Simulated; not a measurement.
**Ti2SiNi3: rattling a relaxed structure**

It was relaxed at this level from a Materials Project cell.

All numbers below come from DFT PBE, scalar-relativistic, plane waves, PAW. Settings: cutoff 420 eV, Γ-centred mesh 12×12×6 on the computed 12-atom cell, Gaussian smearing of 0.10 eV; collinear spin from starting moments 0.1 0.1 0.1 0.1 0.0 0.0 0.0 0.0 0.0 0.0 0.0 0.0 μB.

The cell below (12 atoms, space group P6_3/mmc (No. 194)) is relaxed within its symmetry.

```
CELL_PARAMETERS angstrom
4.82545 0.00000 0.00000
-2.41273 4.17897 0.00000
0.00000 0.00000 7.53967
ATOMIC_POSITIONS crystal
Ti 0.66667 0.33333 0.05330
Ti 0.33333 0.66667 0.94670
Ti 0.33333 0.66667 0.55330
Ti 0.66667 0.33333 0.44670
Si 0.00000 0.00000 0.50000
Si 0.00000 0.00000 0.00000
Ni 0.33878 0.16939 0.75000
Ni 0.66122 0.83061 0.25000
Ni 0.83061 0.16939 0.75000
Ni 0.16939 0.83061 0.25000
Ni 0.83061 0.66122 0.75000
Ni 0.16939 0.33878 0.25000
```

For the test it was strained at random (σ = 1.5 % a component), the atoms were moved at random (σ = 0.15 Å), and all was relaxed again on a coarse 6×6×4 mesh (in the run’s order of axes) with 0.20 eV smearing, with no symmetry imposed.

Problem. What happens?

Solution. It returns, within 1 meV/atom of the unmoved cell on that mesh and with the same symmetry when read at 0.1 Å. So it is stable against the distortions that fit this cell and that this random move excites. Modes that don't fit the cell aren't tested.

Wall time of the runs with 12 atoms in the input, where recorded: PBE single point, 4.1 s; PBE cell relaxation (2 runs), 3.5 to 5.7 min each. They ran on 4 threads of Intel Xeon Platinum 8259CL (Skylake/Cascade Lake). Launch command: `dft run input.yaml --threads 4 --pin off --max-ram 8192MiB --backend cpu --events-out ev --progress --plain --runs-dir out`. This isn't a like-for-like benchmark. The hosts were shared, so the times are rough. The program was a development build.
